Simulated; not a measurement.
LaOF in space group P4/nmm (No. 129; La on 2c, O on 2b, F on 2a) under volume change, plane-wave PAW HSE06, shape and atoms relaxed at each volume.

| V (Å³/atom) | E − E(relaxed) (meV/atom) | P (GPa) |
|---|---|---|
| 14.647 | 54.3 | 13.08 |
| 15.130 | 22.7 | 7.98 |
| 15.612 | ___ | ___ |
| 16.095 | 0.0 | 0.01 |
| 16.578 | ___ | ___ |
| 17.061 | 18.1 | -5.71 |
| 17.544 | 38.6 | -7.91 |

Problem. Some entries are withheld; supply them.

Solution. 
- 16.578, E − E(relaxed) (meV/atom): 4.7
- 16.578, P (GPa): -3.08
- 15.612, E − E(relaxed) (meV/atom): 5.4
- 15.612, P (GPa): 3.66

Problem. What does a third-order Birch–Murnaghan fit give for V₀, B₀ and B′?

Solution. V₀ = 16.10 Å³/atom, B₀ = 112 GPa, B′ = 4.5.

The first step of the workflow began from a Materials Project structure, measured or hypothetical; the Crystallography Open Database copy checked does not list it. COD files the formula under space group No. 166, so this cell is another polymorph or a model. Whether it is the stable phase at ambient conditions was not checked. Symmetry was held in the HSE06 relaxation; its stability against distortions is not shown here. Scalar-relativistic: spin–orbit coupling is off unless named, which matters more the heavier the elements.

Potentials: the later of the program's two PAW sets.
